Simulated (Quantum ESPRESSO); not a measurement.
Field gradients of BiIO from a PBE PAW density (pw.x of a modified build of Quantum ESPRESSO, JTH datasets) with the all-electron reconstruction of Petrilli and co-workers, 22.5 Ha, k-mesh 6×6×3 through Γ:

```yaml
crystal:
  lattice:
    - [4.00421, 0.00000, 0.00000]
    - [0.00000, 4.00421, 0.00000]
    - [0.00000, 0.00000, 9.60482]
  atoms:
    - { symbol: Bi, position: [0.00000, 0.50000, 0.87329] }
    - { symbol: Bi, position: [0.50000, 0.00000, 0.12671] }
    - { symbol: I, position: [0.50000, 0.00000, 0.68049] }
    - { symbol: I, position: [0.00000, 0.50000, 0.31951] }
    - { symbol: O, position: [0.00000, 0.00000, 0.00000] }
    - { symbol: O, position: [0.50000, 0.50000, 0.00000] }
```
Geometry: a computed entry of the Materials Project; it was not checked against measured cells. It is BiIO in P4/nmm; whether this form has been observed was not checked. Stability against distortions was not tested. Forces on the atoms reach 0.31 eV/Å at this level. The layers lie 3.5 Å apart; this gap hangs on dispersion, and neither it nor the stacking was checked against the measured crystal.

Vzz is the sum of three terms, each taken along its main axis: the smooth valence density, the ions (nucleus and frozen core) with the augmentation charges of all other spheres, and the all-electron minus smooth density in the atom's own sphere. The split hangs on the datasets.  Cores are frozen. Against all-electron runs on small test molecules, this scheme's |Vzz| missed by −2 to +6 % on O. Bi, I had no test against all-electron runs. Spin–orbit coupling is left out, a limit on Bi, I.

| site | smooth valence density | ions and other spheres | own sphere | Vzz (a.u.) |
|---|---|---|---|---|
| Bi (atoms 1, 2) | 0.146 | -0.145 | (withheld) | (withheld) |
| I (atoms 3, 4) | -0.072 | 0.069 | (withheld) | (withheld) |
| O (atoms 5, 6) | 0.227 | -0.259 | (withheld) | (withheld) |

### Question
Some entries are withheld; supply them.

### Answer

- Bi (atoms 1, 2), own sphere: -0.763
- Bi (atoms 1, 2), Vzz (a.u.): -0.762
- I (atoms 3, 4), own sphere: -0.262
- I (atoms 3, 4), Vzz (a.u.): -0.265
- O (atoms 5, 6), own sphere: -0.098
- O (atoms 5, 6), Vzz (a.u.): -0.130
